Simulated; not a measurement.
# Screening candidate structures of Cd₂Se₃

All numbers below come from DFT PBE, scalar-relativistic, plane waves, PAW. The screen uses 420 eV, coarse Γ-centred meshes (up to 0.6 Å⁻¹ on the start cell), Gaussian smearing of 0.2 eV, tolerances of 0.08 eV/Å and 0.8 GPa and 16 steps at most, with the symmetry of each start kept. No spin polarisation. Energies are free energies per atom, good to about 0.1 eV/atom between metallic cells, end volumes are rough, and groups of ends are read at 0.1 Å.

The candidates are structure types from databases with the species swapped, cells proposed by chemical analogy and random cells on Wyckoff sites, with guessed sizes.

```
 #                     made from                     sites  V start (Å³/atom)
 1         random sites (P4/mmm)      Cd 1b, 1c; Se 2f, 1d               26.8
 2           random sites (P2/m)      Cd 2m; Se 1h, 1g, 1d               26.0
 3           Co3Ge2 cell (P-6m2)      Cd 1a, 1d; Se 2i, 1b               24.2
 4         random sites (P4/mmm)          Cd 2f; Se 2g, 1a               32.8
 5           Mg3As2 cell (P-3m1)          Cd 2d; Se 2d, 1a               28.5
 6         random sites (P6_3mc)          Cd 2b, 2b; Se 6c               32.0
 7          random sites (Pm-3m)          Cd 1b, 1a; Se 3c               29.7
 8         random sites (P6/mmm)          Cd 2d; Se 2e, 1a               28.0
 9             V3Sb2 cell (R-3m)         Cd 6c, 6c; Se 18h               23.2
10           random sites (R-3m)     Cd 3b, 6c, 3a; Se 18g               27.7
11           random sites (P4mm)      Cd 1b, 1b; Se 2c, 1a               29.0
12           random sites (R-3m)          Cd 6c; Se 6c, 3b               32.2
13    proposed by analogy (R-3m)          Cd 6c; Se 6c, 3a               25.7
14          random sites (P-6m2)  Cd 3j, 1c; Se 2h, 3k, 1f               26.9
15         random sites (P6/mmm)          Cd 2d; Se 1a, 2c               31.8
16         random sites (P6/mmm)              Cd 2e; Se 3g               32.1
17          random sites (F-43m)            Cd 16e; Se 24f               31.9
18           random sites (Amm2)          Cd 4c; Se 4c, 2b               31.6
19           random sites (Cmmm)          Cd 4e; Se 4j, 2c               26.5
20           random sites (P6mm)          Cd 2b; Se 2b, 1a               27.0
21  proposed by analogy (P4/mmm)      Cd 1a, 1d; Se 2g, 1c               25.3
22         random sites (P6/mmm)          Cd 2d; Se 1b, 2c               27.3
23       random sites (P6_3/mmc)      Cd 2a, 2b; Se 4f, 2d               29.1
24    proposed by analogy (P3m1)  Cd 1b, 1a; Se 1b, 1a, 1a               30.1
25         random sites (I4/mmm)          Cd 4c; Se 4d, 2a               28.5
26            Mg3P2 cell (Pn-3m)              Cd 4b; Se 6d               30.3
27         random sites (P6/mmm)          Cd 2c; Se 2d, 1b               31.9
28           random sites (Pmmm)          Cd 2r; Se 2o, 1b               29.4
29             Ir2S3 cell (R-3c)            Cd 12c; Se 18e               22.0
30          random sites (Pm-3m)          Cd 1a, 1b; Se 3d               26.6
31    proposed by analogy (R-3c)            Cd 12c; Se 18e               25.3
```

Problem. Rank the ends, and say which starts fall together.

Solution. The lowest end has space group R-3m (No. 166) and 23.9 Å³/atom; only candidate 13 reaches it. The lowest start before relaxing, candidate 13, is that one. 6 other ends lie within 0.1 eV/atom of it, so the top isn't resolved yet.

| # | E start (eV/atom) | E end (eV/atom) | end group | V end (Å³/atom) | finished | same end as |
| --- | --- | --- | --- | --- | --- | --- |
| 13 | 0.03 | 0.00 | R-3m | 23.9 | yes | - |
| 26 | 0.04 | 0.02 | Pn-3m | 28.2 | yes | - |
| 5 | 0.20 | 0.03 | P-3m1 | 24.2 | yes | - |
| 12 | 1.19 | 0.03 | R-3m | 25.6 | stopped early | - |
| 3 | 0.39 | 0.05 | P-6m2 | 29.5 | yes | - |
| 24 | 0.08 | 0.06 | P3m1 | 32.4 | yes | - |
| 29 | 0.26 | 0.07 | R-3c | 26.7 | yes | - |
| 31 | 0.10 | 0.08 | R-3c | 26.4 | yes | 29 |
| 23 | 0.48 | 0.14 | P6_3/mmc | 25.3 | yes | - |
| 21 | 0.22 | 0.16 | P4/mmm | 27.4 | yes | - |
| 2 | 1.98 | 0.17 | Pmmm | 32.6 | yes | - |
| 6 | 0.65 | 0.17 | P6/mmm | 32.9 | yes | - |
| 22 | 1.40 | 0.19 | P6/mmm | 25.0 | yes | - |
| 11 | 2.06 | 0.19 | P4mm | 31.5 | stopped early | - |
| 20 | 3.43 | 0.21 | P6/mmm | 25.3 | yes | 22 |
| 9 | 0.54 | 0.24 | R-3m | 26.4 | yes | - |
| 17 | 2.53 | 0.29 | F-43m | 34.5 | yes | - |
| 28 | 4.90 | 0.30 | Pmmm | 36.1 | stopped early | - |
| 18 | 1.29 | 0.31 | Amm2 | 25.3 | stopped early | - |
| 16 | 0.40 | 0.31 | P6/mmm | 32.0 | yes | - |
| 8 | 1.67 | 0.39 | P6/mmm | 32.6 | yes | - |
| 10 | 0.80 | 0.43 | R-3m | 37.1 | yes | - |
| 19 | 0.51 | 0.43 | Cmmm | 30.6 | yes | - |
| 25 | 2.54 | 0.45 | I4/mmm | 30.8 | yes | - |
| 27 | 0.54 | 0.48 | P6/mmm | 27.6 | yes | - |
| 15 | 0.62 | 0.54 | P6/mmm | 27.4 | yes | - |
| 14 | 3.97 | 0.55 | P-6m2 | 49.5 | yes | - |
| 4 | 1.09 | 0.57 | P4/mmm | 50.3 | yes | - |
| 1 | 1.75 | 0.61 | Pm-3m | 28.5 | yes | - |
| 7 | 0.64 | 0.64 | Pm-3m | 29.0 | yes | 1 |
| 30 | 0.66 | 0.64 | Pm-3m | 28.6 | yes | 1 |

Energies count from the lowest end; groups are read at 0.1 Å. Cells stopped early, at the step cap or the time limit, are upper bounds. Ends are matched loosely, so a merged end can be a slightly distorted copy, and ends listed apart can be strained forms of one structure.

No dispersion correction is applied, so the spacing and binding between layers, chains or molecules are poorly described (R-3m, P-3m1, P-6m2), and this can change margins and order among such cells. The runs shown took about 48 CPU minutes on Arm Neoverse V2, a shared host. Some types were kept out of the candidates beforehand, so the set may lack a known form.
